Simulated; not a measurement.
Te3As2 single point

input.yaml

```yaml
crystal:
  lattice:
    - [0.0, 3.952839, 0.0]
    - [7.084377, -1.976419, 0.0]
    - [0.859896, 0.0, -9.828654]
  atoms:
    - { symbol: As, position: [0.205, 0.41, 0.855] }
    - { symbol: As, position: [0.795, 0.59, 0.145] }
    - { symbol: As, position: [0.615, 0.23, 0.555] }
    - { symbol: As, position: [0.385, 0.77, 0.445] }
    - { symbol: Te, position: [0.032, 0.064, 0.718] }
    - { symbol: Te, position: [0.968, 0.936, 0.282] }
    - { symbol: Te, position: [0.78, 0.56, 0.663] }
    - { symbol: Te, position: [0.22, 0.44, 0.337] }
    - { symbol: Te, position: [0.375, 0.75, 0.966] }
    - { symbol: Te, position: [0.625, 0.25, 0.034] }
  symmetry: { tolerance: 0.0003 }
kpoints:
  mp_grid: { grid: [7, 7, 3], shift: [0, 0, 0] }
  band_path:
    path:
      - [0.0, 0.0, 0.0]
      - [0.53921358, -0.26960679, 0.0]
      - [0.46078642, -0.73039321, 0.0]
      - [0.0, -0.5, 0.0]
      - [0.0, 0.0, 0.0]
      - [0.0, -0.5, -0.5]
      - [0.46569453, -0.73284727, -0.5]
      - [0.53430547, -0.26715273, -0.5]
      - [0.0, 0.0, -0.5]
      - [0.0, 0.0, 0.0]
      - [0.5, -0.5, -0.5]
    npoints: 7
magnetization:
  spin_polarized: false
scf:
  occupations: { method: fermi_dirac }
  lower_state_search: "off"
  max_iter: 200
hamiltonian:
  pseudopotentials: { kind: paw }
  xc: r2scan
basis:
  ecutwfc: 500
  fft_grid_basis: typed
output:
  forces: true
  stress: true
  eigenvalues: true
  populations: true
  elf: true
  write_potential: true
  volumetric_format: npy
  dos:
    e_range: [-12, 8]
    de: 0.05
    projected: { site_lists: { As: [As], Te: [Te] } }
checkpoint:
  read: saved_state
```

Launched with:

```sh
dft run input.yaml --threads 1 --pin off --max-ram 2560MiB --backend cpu --events-out ev --progress --plain --runs-dir out
```

The saved state is an earlier solution for the same cell, perhaps on another mesh. 

Parts of the output:

```
Pseudopotentials: kind: paw
Pseudopotential: As, paw, valence charge 15, recommended cutoff 500 eV (meta_gga), As.paw
Pseudopotential: Te, paw, valence charge 16, recommended cutoff 500 eV (meta_gga), Te.paw
Functional definition: r2SCAN
  exchange = r2scan_x(k0 = k0, k1 = k1, a1 = a1)
  correlation = r2scan_c
Crystal: 10 atoms, lattice volume = 275.236 Å³
Basis set: ecut = 500 eV, 6993 PW (Γ), exchange–correlation on 120×216×288 points (64 copies of the dense FFT grid, shifted against one another)
Bands: 94, of which v1, the nominal top of the filled ones, is band 78 counted from 1 (77 counted from 0)
Symmetry: 4 space group operations
Space group: C2/m (ITA 12), of the structure as read, at distance tolerance 2.0e-3 Å
k-points: 44 of 147
Initial density: read from a saved state, or passed on in memory by an earlier SCF of this step, an earlier step, the calling program or the single point that the run made first
Functional: x = r2scan, c = r2scan; τ floored in thin density (d = 2e-4 eV/Å³)
Free energy (F): -61426.9597 eV
Harris-Foulkes:  -61426.9597 eV  (|F-HF|=3.83e-9)
Internal energy: -61426.9499 eV  (E = F + TS)
E sigma→0 (E₀):  -61426.9548 eV
Entropy (-TS):   -0.0098 eV (-0.976 meV/atom)
Fermi energy:    10.0258 eV
--- Per-component energies (eV) ---
  E_band       = -2567.3135
  E_kinetic    = 1492.0413
  E_local      = -14653.1867  (includes V_loc(G=0)·N_el)
  E_nonlocal   = -4543.7367
  E_hartree    = 8773.7583
  E_xc         = -988.3144
  E_vxc        = -1009.0551  (∫ρ·V_xc dr)
  E_paw        = -35504.4976  (= ΣΔE_a)
  E_vpaw       = -1459.8595  (= ΣTr[D̂ρ^β])
  E_aug_tail   = -0.0002  (compensation charges beyond the density's cutoff)
  E_vtau       = 58.9709  (kinetic-family band-sum trace: ∫τ·v_τ [+ j·A + Jᵃ·Aᵃ] dr)
  E_ewald      = -15998.8934
  E_core_change = -4.1205  (= ΣΔE_core)
  E_smearing   = -0.0098  (= −TS)
--- Stress (GPa, compression-positive) ---
        3.7362       0.0000      -0.3871
        0.0000       3.2355       0.0000
       -0.3871       0.0000       2.1160
  P = ⅓ Tr σ = 3.0292 GPa (30.292 kbar)
--- Löwdin populations: 10 sites ---
  site symbol       q [e]
     0     As     14.9739
     1     As     14.9739
     2     As     15.0289
     3     As     15.0289
     4     Te     15.9130
     5     Te     15.9130
     6     Te     15.8770
     7     Te     15.8770
     8     Te     15.9685
     9     Te     15.9685
  spilling = 0.0031 (of n_electrons = 156.0000)
```

Origin: a known structure type with other elements, at an estimated volume, so it need not be a known compound.

Question: How long did it run, and on what?

Answer: It took 110 s on 1 thread of Intel(R) Xeon(R) 6975P-C (Granite Rapids) (shared host), peak memory 2 GiB, starting from a saved density.
